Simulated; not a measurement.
Data:

BaTe:
```xyz
2
Lattice="0.0000 3.4708 3.4708 3.4708 0.0000 3.4708 3.4708 3.4708 0.0000" Properties=species:S:1:pos:R:3 pbc="T T T"
Ba     0.0000     0.0000     0.0000
Te     3.4708     3.4708     3.4708
```

This is the PBEsol-relaxed structure.

Question: All from PBEsol (plane waves, PAW), unless another level is named. Give the electronic dielectric constant ε∞ (DFPT).

Answer: 6.25.

Question: And the Born charges (a third of the trace)?

Answer: Ba +2.58, Te -2.58 e.

Space group Fm-3m (rock salt). The PBEsol relaxation kept the symmetry of its start. Scalar-relativistic: spin–orbit coupling is off unless named, which matters more the heavier the elements.

Potentials: the later of the program's two PAW sets.
